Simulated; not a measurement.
AcSb (CsCl-type structure)

Level of theory: DFT, PBEsol, scalar-relativistic, no spin polarisation; plane waves to 600 eV with PAW datasets, Γ-centred 8×8×8 mesh, 0.05 eV Gaussian smearing; PAW files: the program's generated set soft_2.

Space group Pm-3m (No. 221). a = 4.032 Å, b = 4.032 Å, c = 4.032 Å, α = 90.00°, β = 90.00°, γ = 90.00°
| atom | site | symmetry | x | y | z |
| --- | --- | --- | --- | --- | --- |
| Ac | 1a | m-3m | 0.0000 | 0.0000 | 0.0000 |
| Sb | 1b | m-3m | 0.5000 | 0.5000 | 0.5000 |

This is a trial structure made by placing the elements on a prototype's sites, so it needn't be the stable form.

The cell above was scaled in volume, its shape and atoms being fixed by the lattice's symmetry. Energies are counted from the cell above.

```json
{"V (Å³/atom)": "31.46", "ΔE (meV/atom)": "10.1", "P (GPa)": "2.5"}
{"V (Å³/atom)": "32.11", "ΔE (meV/atom)": "2.5", "P (GPa)": "1.2"}
{"V (Å³/atom)": "32.77", "ΔE (meV/atom)": "0.0", "P (GPa)": "0.0"}
{"V (Å³/atom)": "33.42", "ΔE (meV/atom)": "2.2", "P (GPa)": "-1.1"}
{"V (Å³/atom)": "34.08", "ΔE (meV/atom)": "?", "P (GPa)": "?"}
```

(1) Fill in the withheld row.

(2) What do the points give for the equilibrium volume, the bulk modulus and its pressure derivative (third-order Birch–Murnaghan)?

Answers:

(1) ΔE (meV/atom): 8.7, P (GPa): -2.0.

(2) V0 = 32.77 Å³/atom, B0 = 57 GPa, B0′ = 4.1.

B0·V0 = 57.2 GPa × 32.77 Å³ = 11.71 eV/atom sets the scale: near the minimum ΔE ≈ ½ B0 V0 x², with x = V/V0 − 1, and a pressure of 0.6 GPa squeezes the volume by about 1 %. At the ends of the curve: x = −4.0 % predicts 9.4 meV/atom and the run gives 10.1; x = +4.0 % predicts 9.3 meV/atom and the run gives 8.7. The curve is steeper than the parabola on the compressed side and flatter on the expanded side: the bulk modulus rises with pressure.

Spin–orbit coupling, which matters for such heavy elements, is left out. The run is a metal.

Run times: 5 of the runs behind this (PBEsol single point; inputs of 2 atoms) took 1.7 to 7.6 s of wall time each (median 2.7 s), on 4 threads of Arm Neoverse V1. Launch command: `dft run input.yaml --threads 4 --pin off --max-ram 4096MiB --backend cpu --events-out ev --progress --plain --runs-dir out`. The hosts were shared, and the program was a development build.
